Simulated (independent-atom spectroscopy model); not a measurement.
# Angle-resolved photoemission from 1.7 nm Ga₂O₃ on GaAs

Calculated: angle-resolved photoelectron peak ratio of a uniform film on a substrate, with effective attenuation lengths from TPP-2M inelastic mean free paths (nominal band gaps) corrected for elastic scattering by the single-scattering albedo, Dirac-Hartree-Slater cross sections, magic-angle geometry in the dipole approximation. Angles are from the surface normal. Film Ga₂O₃ (5.71 g/cm³) on GaAs (5.32 g/cm³), photon energy 1486.7 eV, peaks O 1s (film) and As 3p3/2 (substrate).

Attenuation lengths: 1.53 nm for the film peak in the film, 2.06 nm for the substrate peak in the film and 2.33 nm in the substrate.

The ratio is R = R∞·[1 − exp(−d/(L_f cos θ))]/exp(−d/(L_s cos θ)), with L_f and L_s the first two lengths and R∞ = 1.774 the ratio of the bulk signals, which holds the third.

| emission angle (°) | film/substrate ratio |
| --- | --- |
| 0 | 2.72 |
| 10 | 2.77 |
| 20 | 2.96 |
| 30 | 3.33 |
| 40 | 3.99 |
| 45 | 4.52 |
| 50 | 5.27 |
| 55 | 6.41 |
